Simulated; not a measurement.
P2Ru in space group Pnnm (No. 58; Ru on 2a, P on 4g) at seven volumes, plane-wave PAW PBE, shape and atoms relaxed at each. One row is withheld.

```
V (Å³/atom)  P (GPa)
-----------  -------
13.389         21.71
13.830         13.22
14.272          6.05
14.713         -0.01
15.154         -5.13
15.596             ?
16.037        -13.08
```

Problem. Fit the shown pressures and predict the withheld one.

Solution. P = (3/2)B₀(x^(7/2) − x^(5/2))[1 + (3/4)(B′ − 4)(x − 1)] with x = (V₀/V)^(2/3). Least squares on the six rows gives V₀ = 14.712 Å³/atom, B₀ = 185 GPa, B′ = 4.62. At V = 15.596, x = 0.9618 and P = -9.44 GPa. The run itself gave -9.44 GPa.

The workflow started from an entry of the Crystallography Open Database (COD). Whether it is the stable phase at ambient conditions was not checked. Symmetry was held in the PBE relaxation; its stability against distortions is not shown here. The run is not spin-polarised.

Potentials: the later of the program's two PAW sets.
